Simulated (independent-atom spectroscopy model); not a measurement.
Calculated for a thin film: kinematic factor at the mean atomic weight, Rutherford cross section in the laboratory frame with L'Ecuyer screening, area = atoms × cross section. Energy loss, isotope splitting and nuclear resonances are left out, resolution is ideal, and atoms about as light as the ion give no peak. Conditions: 1 MeV ⁴He ions, scattering angle 165°.

Q: Which composition gives this spectrum?

| energy (keV) | relative intensity |
| --- | --- |
| 366 | 6.4 |
| 738 | 16.1 |
| 897 | 100.0 |

In this model the signal per atom, relative to the largest, is 0.0161 for the peak at 366, 0.161 for the peak at 738, 1.00 for the peak at 897.

A. Nd₂Cr₃O₃
B. NdCrO₄
C. Nd₂CrO₅
D. Nd₂Cr₂O₅

A: B. Assignments: 366 O, 738 Cr, 897 Nd. Intensity over signal per atom gives O 6.4/0.0161 ≈ 400, Cr 16.1/0.161 ≈ 100, Nd 100.0/1.00 ≈ 100, in the ratio 4 : 1 : 1.
